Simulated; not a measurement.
A starting guess for MoRu:

```yaml
crystal:
  lattice:
    - [2.71357, 0.00000, 0.00000]
    - [0.00000, 2.71357, 0.00000]
    - [0.00000, 0.00000, 3.76081]
  atoms:
    - { symbol: Ru, position: [0.00000, 0.00000, 0.00000] }
    - { symbol: Mo, position: [0.50000, 0.50000, 0.50000] }
```

Task: What pressure does PBE (plane waves, PAW) find here?

Result: 21.4 GPa.

Task: Cell and atoms are relaxed under the start's symmetry. What changes?

Result: The volume grows by 6.8 % and the energy changes by -60 meV/atom; space group P4/mmm. Structure at the end of this first relaxation, on a coarse k-mesh:
```yaml
crystal:
  lattice:
    - [2.77418, 0.00000, 0.00000]
    - [0.00000, 2.77418, 0.00000]
    - [0.00000, 0.00000, 3.84428]
  atoms:
    - { symbol: Ru, position: [0.00000, 0.00000, 0.00000] }
    - { symbol: Mo, position: [0.50000, 0.50000, 0.50000] }
```

The start of the workflow was typed in or built on a structure type; neither database checked (COD, Materials Project) lists it. Its standing as an ambient phase is unchecked. The cell was relaxed with PBE under the symmetry of its start; whether a distortion lowers the energy is not shown. The run is not spin-polarised.

Potentials: the earlier of the program's two PAW sets.
